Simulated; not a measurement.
Ni$_{2}$Si (Co2Si type, space group Pnma)

```cif
data_Ni8Si4
_chemical_formula_sum 'Ni8 Si4'
_space_group_name_H-M_alt 'P 1'
_space_group_IT_number 1
_cell_length_a 5.01985
_cell_length_b 3.73130
_cell_length_c 7.07663
_cell_angle_alpha 90.000
_cell_angle_beta 90.000
_cell_angle_gamma 90.000
loop_
_space_group_symop_operation_xyz
  'x, y, z'
loop_
_atom_site_label
_atom_site_type_symbol
_atom_site_fract_x
_atom_site_fract_y
_atom_site_fract_z
_atom_site_occupancy
Ni1 Ni 0.54070 0.25000 0.79598 1
Ni2 Ni 0.04070 0.25000 0.70402 1
Ni3 Ni 0.45930 0.75000 0.20402 1
Ni4 Ni 0.95930 0.75000 0.29598 1
Ni5 Ni 0.16955 0.25000 0.06030 1
Ni6 Ni 0.66955 0.25000 0.43970 1
Ni7 Ni 0.83045 0.75000 0.93970 1
Ni8 Ni 0.33045 0.75000 0.56030 1
Si1 Si 0.71295 0.25000 0.11462 1
Si2 Si 0.21295 0.25000 0.38538 1
Si3 Si 0.28705 0.75000 0.88538 1
Si4 Si 0.78705 0.75000 0.61462 1
```

Equation-of-state scan: isotropic scaling of the cell above, V₀ being its volume. The atoms relax within the cell's symmetry.

Computed with PBE (plane waves to 420 eV, PAW, scalar-relativistic). k mesh 8×10×6 (Γ-centred), Fermi-Dirac smearing 0.05 eV. E stands for the smeared free energy. With the shape held, the modulus is that of even scaling; a crystal free to change shape is softer. Ni2Si is run without spin polarisation. Ni2Si was relaxed with its symmetry unable to fall. Relaxed Ni2Si has the space group of a phase filed in the COD or a table of measured cells, and wasn't matched to it further. ΔE is measured from the relaxed starting cell. The last digit holds for this mesh only.

```
V (Å³/atom)  ΔE (meV/atom)
-----------  -------------
10.383                27.4
10.516                17.1
10.648                 9.4
10.781                 4.1
10.913                 1.0
11.046                 0.0
11.178                 1.0
11.311                 3.7
11.443                 8.2
11.576                14.3
11.709                21.8
```

Q: What is the fitted pressure derivative B₀′?

A: 4.7.

Q: What bulk modulus at fixed cell shape B₀ follows from a third-order Birch-Murnaghan fit?

A: 196 GPa.

(A scan under strain: stresses follow from slopes of the energy per volume, elastic moduli from its curvatures.)
